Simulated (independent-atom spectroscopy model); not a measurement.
# X-ray reflectivity of Si / Nb / MoSe₂ / Al₂O₃

Simulated: specular X-ray reflectivity by Parratt recursion with Névot-Croce roughness and Henke factors; no beam divergence or background; θ is the grazing angle of incidence, not 2θ. Photon energy 8047.8 eV; layers from the top.

```
layer  density (g/cm³)  thickness (nm)  roughness of its top (nm)
   Si             2.03            2.54                       0.85
   Nb             8.04            39.8                       0.28
MoSe₂             6.55            3.17                       0.77
Al₂O₃             3.95       substrate                       0.49
```

```
θ (°)  log₁₀ R
 0.07    -0.01
 0.09    -0.01
 0.11    -0.01
 0.13    -0.02
 0.15    -0.02
 0.17    -0.02
 0.19    -0.03
 0.21    -0.03
 0.23    -0.03
 0.25    -0.04
 0.27    -0.05
 0.29    -0.06
 0.31    -0.07
 0.33    -0.08
 0.35    -0.11
 0.37    -0.17
 0.39    -0.38
 0.41    -0.64
 0.43    -0.95
 0.45    -1.14
 0.47    -1.14
 0.49    -1.52
 0.51    -1.63
 0.53    -1.54
 0.55    -1.75
 0.57    -2.08
 0.59    -2.02
 0.61    -1.99
 0.63    -2.18
 0.65    -2.43
 0.67    -2.42
 0.69    -2.40
 0.71    -2.53
 0.73    -2.69
 0.75    -2.72
 0.77    -2.74
 0.79    -2.85
 0.81    -2.96
 0.83    -2.94
 0.85    -2.92
```

The reflectivity stays below one half from 0.39° on. Away from its ends the grid shows 4 minima deeper than 0.02 in log₁₀ R, and log₁₀ R is -2.9 at 0.85°.
